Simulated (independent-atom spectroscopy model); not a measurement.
# LaAl: calculated X-ray and electron spectroscopy data

Density 5.198 g/cm³ (from a DFT-relaxed cell); formula mass 166 g/mol; mass fractions La 83.7 %, Al 16.3 %.

**Photoelectron survey.** Peak areas are calculated for a homogeneous solid (computed cross sections, dipole angular factors, TPP-2M paths, tabulated binding energies of the elements, no chemical shifts). The TPP-2M gap parameter is set to 0, which shortens the paths if the solid is an insulator. Listed are full shells bound by more than 14 eV, with kinetic energy above 150 eV and area above 1 % of the strongest (a doublet is listed only if both partners pass the cuts on binding and kinetic energy, and then whole if its stronger partner passes 1 %); Auger lines and the 2s levels of N, O and F are left out, and shallow levels are bands in real solids.

Conditions: photon energy 1486.7 eV, 45° between source and analyser.

| binding energy (eV) | assignment | relative intensity |
| --- | --- | --- |
| 16.8 | La 5p3/2 | 2.8 |
| 19.3 | La 5p1/2 | 1.4 |
| 34.3 | La 5s | 1.4 |
| 72.6 | Al 2p | 3.6 |
| 102.5 | La 4d5/2 | 23.7 |
| 105.3 | La 4d3/2 | 16.4 |
| 117.8 | Al 2s | 4.2 |
| 196.0 | La 4p3/2 | 16.1 |
| 205.8 | La 4p1/2 | 7.8 |
| 274.7 | La 4s | 6.0 |
| 836.0 | La 3d5/2 | 100.0 |
| 853.0 | La 3d3/2 | 68.2 |
| 1128.0 | La 3p3/2 | 28.8 |
| 1209.0 | La 3p1/2 | 11.2 |

**Electron mean free paths.** Computed with TPP-2M (inelastic) and free-atom Dirac partial waves (elastic, transport); the effective attenuation length for overlayers is L = λ(1 − 0.738 ω) with albedo ω = λ/(λ + λ_tr). The TPP-2M gap parameter is set to 0, which shortens the paths if the solid is an insulator. Both formulas are extrapolated above 2 keV.

TPP-2M valence count per formula unit: 12; free-electron plasmon energy 17.7 eV.

```csv
energy (eV),inelastic λ (nm),elastic (nm),transport (nm),albedo,attenuation length (nm)
500,1.26,0.672,3.33,0.275,1.01
918,1.97,0.937,6.30,0.238,1.62
1200,2.42,1.09,8.63,0.219,2.03
2000,3.61,1.48,16.3,0.181,3.13
2700,4.60,1.78,24.5,0.158,4.06
3000,5.01,1.89,28.2,0.151,4.45
5000,7.64,2.62,58.2,0.116,6.98
10000,13.7,4.17,163,0.077,12.9
```

**X-ray optical constants.** Computed refractive index n = 1 − δ + iβ (Henke tables, independent atoms, no near-edge structure). The attenuation length counts photoabsorption alone, and no critical angle is given where β exceeds 0.3 δ.

```
hν (eV)          δ          β  attenuation length (μm)  critical angle (°)
  392.4  2.985e-03  1.038e-03                    0.242                   –
    421  2.625e-03  9.025e-04                    0.260                   –
  676.8  9.992e-04  2.575e-04                    0.566                2.56
 2984.3  9.531e-05  1.669e-05                     1.98               0.791
 4510.8  4.063e-05  3.838e-06                     5.70               0.517
 5414.7  2.508e-05  1.918e-06                     9.50               0.406
 6403.8  2.019e-05  4.529e-06                     3.40               0.364
  11500  6.916e-06  5.438e-07                     15.8               0.213
  18000  2.807e-06  1.018e-07                     53.8               0.136
  26700  1.262e-06  2.304e-08                      160              0.0910
```

The total electron density is 1.32 per Å³.
